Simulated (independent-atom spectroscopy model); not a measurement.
**X-ray reflectivity of SrTiO₃ / MgF₂ / Si**

Model calculation of the specular X-ray reflectivity by Parratt recursion with Névot-Croce roughness and Henke factors; no beam divergence or background; θ is the grazing angle of incidence, not 2θ. Photon energy 17479.3 eV; layers from the top.

```
 layer  density (g/cm³)  thickness (nm)  roughness of its top (nm)
SrTiO₃             5.09            21.2                       0.35
  MgF₂             2.86            1.99                       0.62
    Si             2.33       substrate                       0.19
```

(θ (°), log₁₀ R): (0.070, -0.02), (0.090, -0.03), (0.110, -0.05), (0.130, -0.10), (0.150, -0.35), (0.170, -1.50), (0.190, -1.20), (0.210, -1.39), (0.230, -2.13), (0.250, -2.16), (0.270, -1.96), (0.290, -2.18), (0.310, -2.72), (0.330, -2.79), (0.350, -2.57), (0.370, -2.66), (0.390, -3.01), (0.410, -3.30), (0.430, -3.13), (0.450, -3.08), (0.470, -3.24), (0.490, -3.55), (0.510, -3.65), (0.530, -3.52), (0.550, -3.52), (0.570, -3.69), (0.590, -3.95), (0.610, -4.00), (0.630, -3.87), (0.650, -3.87), (0.670, -4.06), (0.690, -4.34), (0.710, -4.30), (0.730, -4.15), (0.750, -4.19), (0.770, -4.45), (0.790, -4.70), (0.810, -4.53), (0.830, -4.40), (0.850, -4.53), (0.870, -4.87), (0.890, -4.95), (0.910, -4.71), (0.930, -4.69), (0.950, -4.92), (0.970, -5.24), (0.990, -5.09), (1.010, -4.93), (1.030, -5.02), (1.050, -5.34)

The reflectivity stays below one half from 0.15° on. Away from its ends the grid shows 10 minima deeper than 0.02 in log₁₀ R, and log₁₀ R is -5.3 at 1.05°.
